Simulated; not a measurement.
TiO:
Space group Fm-3m (No. 225); a = 4.2566 Å, b = 4.2566 Å, c = 4.2566 Å, α = 90.00°, β = 90.00°, γ = 90.00°

| atom | site | symmetry | x | y | z |
|---|---|---|---|---|---|
| Ti | 4a | m-3m | 0.0000 | 0.0000 | 0.0000 |
| O | 4b | m-3m | 0.5000 | 0.5000 | 0.5000 |
(The calculation used a cell of 2 atoms; values per cell refer to that cell.)

This is the r²SCAN-relaxed structure.

### Question
All from r²SCAN in a plane-wave PAW code, unless another level is named. Give the bulk modulus (Birch–Murnaghan fit).

### Answer
242 GPa.

### Question
Predict the elastic constants (relaxed ions, GPa).

### Answer
C11 = 549, C12 = 87.5, C44 = 18.1.

### Question
What about the highest zone-centre frequency?

### Answer
436 cm⁻¹.

The workflow started from an entry of the Crystallography Open Database (COD), which files this formula under 2 space groups. Its standing as an ambient phase is unchecked. The cell was relaxed with r²SCAN under the symmetry of its start; of distortions, only those at the zone centre were tested. The run is not spin-polarised. Without spin polarisation and U, an open-shell compound can come out a false metal. As this level gives no gap, shear constants depend on the k-mesh and smearing (Fermi–Dirac, 0.1 eV here). As this level gives no gap, phonon frequencies hold no LO–TO term and depend on the k-mesh and smearing (Fermi–Dirac, 0.1 eV here).

Potentials: the later of the program's two PAW sets.
